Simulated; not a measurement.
Al2O3 in space group Pbcn (No. 60; Al on 8d, O on 8d, O on 4c) at seven volumes, r²SCAN in a plane-wave PAW code, shape and atoms relaxed at each. One row is withheld.

```
V (Å³/atom)  P (GPa)  gap on the k-mesh (eV)
-----------  -------  ----------------------
7.567          29.18                    7.75
7.816          17.95                    7.33
8.065           8.30                    6.94
8.315           0.00                    6.56
8.564              ?                       ?
8.814         -13.24                    5.89
9.063         -18.45                    5.58
```

Q: Fit the shown pressures and predict the withheld one.

A: P = (3/2)B₀(x^(7/2) − x^(5/2))[1 + (3/4)(B′ − 4)(x − 1)] with x = (V₀/V)^(2/3). Least squares on the six rows gives V₀ = 8.315 Å³/atom, B₀ = 255 GPa, B′ = 4.08. At V = 8.564, x = 0.9805 and P = -7.08 GPa. The run itself gave -7.13 GPa.

Q: Do the same for the gap.

A: A parabola in y = ln(V/V₀) gives E_g = 6.56 + (-12.0)y + (6)y² eV; at y = 0.0295 that is 6.21 eV. The run gave 6.21 eV too.

The workflow started from a Materials Project entry (that database holds measured and hypothetical structures alike); the Crystallography Open Database copy checked does not list it. It is not the phase usual at ambient conditions (space group No. 167). The cell was relaxed with r²SCAN under the symmetry of its start; its stability against distortions is not shown here.

Potentials: the later of the program's two PAW sets.
